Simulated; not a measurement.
## Field gradients of ScCu3Se3 from run to run

Cell of run 1: a Materials Project structure (computed, not necessarily an observed phase), atoms as given.

Space group R-3:H (No. 148); a = 6.8175, c = 19.1596 Å, γ = 120.00°.

```
site  Wyckoff  site symmetry       x       y       z
  Sc       6c             3.  0.0000  0.0000  0.8338
  Cu      18f              1  0.0010  0.6508  0.6267
  Se      18f              1  0.0016  0.6742  0.4228
```

One atom of each set is listed; the run and its k-mesh use a cell of 14 atoms with edges of 7.50, 7.50, 7.50 Å.

All runs are DFT with the program (plane waves and PAW, scalar-relativistic unless spin–orbit coupling is named, Γ-centred meshes, Fermi–Dirac smearing where given) in this cell.

Run 1: PBE, atoms as given; 420 eV, 5×5×5 k-points, smearing 0.02 eV.
Run 2: r2SCAN, atoms as given; 500 eV, 5×5×5 k-points, smearing 0.02 eV.
Run 3: PBE, gradients read without the response of the cores, atoms as given; 420 eV, 5×5×5 k-points, smearing 0.02 eV.

```csv
run,Sc V_zz (η),Cu V_zz (η),Se V_zz (η)
1,0.69 (0.00),-0.78 (0.64),3.14 (0.44)
2,?,?,?
3,0.66 (0.00),-0.81 (0.57),3.01 (0.46)
```

V_zz in 10²¹ V/m².

(1) Estimate the row of run 2.

## Answers

(1) Sc: 0.71 (0.00); Cu: -1.08 (0.50); Se: 2.75 (0.57). It lies nearest to run 3, from whose tensors on these sites it differs by 0.34 at most (largest principal value of the difference, on Se). Taken one at a time, the functional (r2SCAN with its higher cutoff) moves the tensors on these sites by up to 0.47 (largest principal value of the change, on Se), the response of the cores by 0.15 (Se).

Time and hardware: 3 timed runs behind this (inputs of 14 atoms) needed 65 s to 2.6 min of wall time each, on one thread of Intel Xeon Platinum 8488C (Sapphire Rapids). Launch command: `dft run input.yaml --threads 1 --pin off --max-ram 2560MiB --backend cpu --events-out ev --progress --plain --runs-dir out`. The hosts were shared with other jobs. The program was a development build.
